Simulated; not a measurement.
# Barrier of one jump, Mg in WO3

These are results of DFT PBE, scalar-relativistic, plane waves, PAW, not measurements. Settings: 420 eV cutoff, 3×3×3 k-mesh, Gaussian smearing of 0.02 eV, no spin polarisation.

Host crystal, relaxed:

```yaml
crystal:
  lattice:
    - [3.82613, 0.00000, 0.00000]
    - [0.00000, 3.82613, 0.00000]
    - [0.00000, 0.00000, 3.82613]
  atoms:
    - { symbol: W, position: [0.00000, 0.00000, 0.00000] }
    - { symbol: O, position: [0.00000, 0.00000, 0.50000] }
    - { symbol: O, position: [0.00000, 0.50000, 0.00000] }
    - { symbol: O, position: [0.50000, 0.00000, 0.00000] }
```

In a supercell of 16 host sites with charge +2, interstitial Mg hops to an equivalent place, moving 0.70 Å between the relaxed ends. Climbing-image nudged elastic band at fixed cell with images 0 (start) to 6 (end), the path measured over all atoms, converged to 0.05 eV/Å; the order of the saddle wasn't checked, and the small cell leaves errors of about a tenth of an eV.

Supercell rows in host cell vectors: -1 1 1; 1 -1 1; 1 1 -1. Mg was set at (0.500, 0.500, 0.500) of the host cell.

At the relaxed start Mg has 1 O at 2.18 Å, 1 O at 2.19 Å, 1 O at 2.24 Å, 1 O at 2.25 Å, 1 O at 2.37 Å, 1 O at 2.39 Å, 1 O at 2.41 Å, 1 O at 2.71 Å.

Spin-orbit coupling is left out, which matters for the bands and energies of heavy elements.

Q: What barrier does the band give, and what surrounds the atom at the top?

A: 0.10 eV at image 3, where Mg has 4 O at 2.12 Å, 1 O at 2.31 Å.

Cost: 1 run of about 20 core-minutes, on Intel Xeon Processor @ 2.50GHz (Skylake/Cascade Lake) (shared hosts).